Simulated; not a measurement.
One crystal and one scan (frozen-phonon scan) at two levels, PBE (plane waves to 420 eV, PAW, scalar-relativistic) and PBEsol (plane waves to 420 eV, PAW, scalar-relativistic), each from its own relaxed cell and on its own mesh. The cell shown is that of PBE.

Relaxed YN (rock salt):

```
CELL_PARAMETERS angstrom
      0.00000     4.90584     4.90584
      2.45292     2.45292     4.90584
      2.45292     2.45292     0.00000
ATOMIC_POSITIONS crystal
  Y  0.00000 0.50000 0.50000
  Y  0.50000 0.50000 0.50000
  N  0.00000 0.00000 0.00000
  N  0.50000 0.00000 0.00000
```

The atoms are displaced by Q × the pattern below (from a DFPT mode at X = (0.5, 0.5, 0.0), largest move 1; Q in Å), at fixed cell. (q is in reciprocal vectors of the primitive cell; the cell shown is doubled to hold the pattern.)

```json
[
 {"atom": "Y1", "x": "0.000", "y": "0.000", "z": "-1.000"},
 {"atom": "Y2", "x": "0.000", "y": "0.000", "z": "1.000"},
 {"atom": "N3", "x": "0.000", "y": "0.000", "z": "0.611"},
 {"atom": "N4", "x": "0.000", "y": "0.000", "z": "-0.611"}
]
```

The relaxation of YN began in Pnma and ended in this group. YN is run without spin polarisation. YN was relaxed with its symmetry unable to fall. Both scans cover Q from -0.100 to 0.100 Å. The pattern shown is that of PBE; the PBEsol scan follows its own mode, in which N moves by 0.558 where Y moves by 1, so the two curves differ partly through the pattern.

ΔE (meV/cell), each from the undisplaced structure of its own level:

| Q (Å) | PBE | PBEsol |
|---|---|---|
| -0.100 | 176.8 | 194.8 |
| -0.083 | 121.2 | withheld |
| -0.067 | 76.8 | 84.8 |
| -0.050 | 42.8 | 47.3 |
| -0.033 | 18.9 | 20.9 |
| -0.017 | 4.7 | 5.2 |
| 0.000 | 0.0 | 0.0 |
| 0.017 | 4.7 | 5.2 |
| 0.033 | 18.9 | 20.9 |
| 0.050 | 42.8 | 47.3 |
| 0.067 | 76.8 | 84.8 |
| 0.083 | 121.2 | withheld |
| 0.100 | 176.8 | 194.8 |

Question: Estimate the PBEsol value at -0.083 from the PBE value there and the ratio of the two levels in the two nearest given rows on that side of the minimum.

Answer: At -0.067 and -0.100 the ratio PBEsol/PBE averages 1.103, which gives 1.103 × 121.2 = 133.7 meV/cell. The calculation gives 133.7 meV/cell, +10.3 % against PBE.

(For displaced atoms, the force is minus the slope of the energy, and its curvature is a force constant, which sets phonon frequencies.)
